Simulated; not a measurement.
# Is this Ge4Pd stable against decomposition?

Level of theory: DFT PBE, scalar-relativistic, plane waves, PAW. All cells share a 420 eV cutoff and Γ-centred k meshes spaced at most about 0.3 Å⁻¹ (about 0.25 or finer for metals, 2π included). No spin polarisation.

Formation energies are uncorrected and refer to the elements' standard structures at the same level.

All energies are static (0 K, no zero-point motion).

The competitors are the elements and 5 reference phases of this chemical system (from databases or known types: Ge8Pd21, GePd, GePd2, GePd3, GePd5), relaxed at the same level; other known phases may be missing.

The candidate was reached from: random cell.

```
CELL_PARAMETERS angstrom
4.08360 0.00000 0.00000
0.00000 4.08360 0.00000
0.00000 0.00000 5.87444
ATOMIC_POSITIONS crystal
Ge 0.00000 0.50000 0.72027
Ge 0.50000 0.00000 0.72027
Ge 0.00000 0.50000 0.27973
Ge 0.50000 0.00000 0.27973
Pd 0.00000 0.00000 0.00000
```

Question: Where does it stand against these competitors?

Answer: Not stable. Its formation energy is 0.014 eV/atom. The lowest competing mixture at this composition is this:

| phase | space group | source | share of atoms | ΔE_f (eV/atom) |
| --- | --- | --- | --- | --- |
| Ge | - | element | 0.6000 | -0.0032 |
| GePd | Pnma (No. 62) | Materials Project | 0.4000 | -0.456 |

The lowest database cell of Ge (-0.0032) lies slightly below the reference, hence the non-zero entry.

The mixture lies at -0.184 eV/atom, and the candidate lies 198 meV/atom above it. The candidate matches no cell in the subsets of the Crystallography Open Database and the Materials Project at hand. It is metastable at best. Whether it is a true minimum wasn't tested by phonons. It holds Ge–Ge pairs (shortest 2.59 Å).
